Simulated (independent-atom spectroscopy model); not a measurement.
# X-ray fluorescence of ThCd₅

Material: ThCd₅, density 9 g/cm³ (from a DFT-relaxed cell). Calculated with the Sherman equation for a thick sample under monochromatic light: primary fluorescence only, ideal detector. Only a fixed set of main lines is modelled (Kα, Kβ; from Sc Lℓ, Lη, Lα, Lβ1-4,6,15, Lγ1-3; from Gd Mα and Mβ, which are rough), and Siegbahn partners within 80 eV are merged at their weighted mean. Lines under 1 keV or 0.3 % are left out.

Conditions: 15 keV photons, incidence 45°, take-off 45° from the surface.

| energy (keV) | assignment | relative intensity | depth (μm) |
| --- | --- | --- | --- |
| 2.767 | Cd Lℓ | 2.8 | 1.0 |
| 2.957 | Cd Lη | 1.1 | 1.2 |
| 2.996 | Th Mα1,2 | 40.0 | 1.2 |
| 3.133 | Cd Lα1,2 | 100.0 | 1.4 |
| 3.147 | Th Mβ | 29.8 | 1.4 |
| 3.317 | Cd Lβ1 | 46.2 | 1.5 |
| 3.389 | Cd Lβ3,4 | 15.7 | 1.1 |
| 3.430 | Cd Lβ6 | 0.60 | 1.1 |
| 3.528 | Cd Lβ2,15 | 7.3 | 0.98 |
| 3.718 | Cd Lγ1 | 2.0 | 0.65 |
| 3.951 | Cd Lγ2,3 | 1.6 | 0.61 |

The depth is the 1/e sampling depth of each line in this geometry.
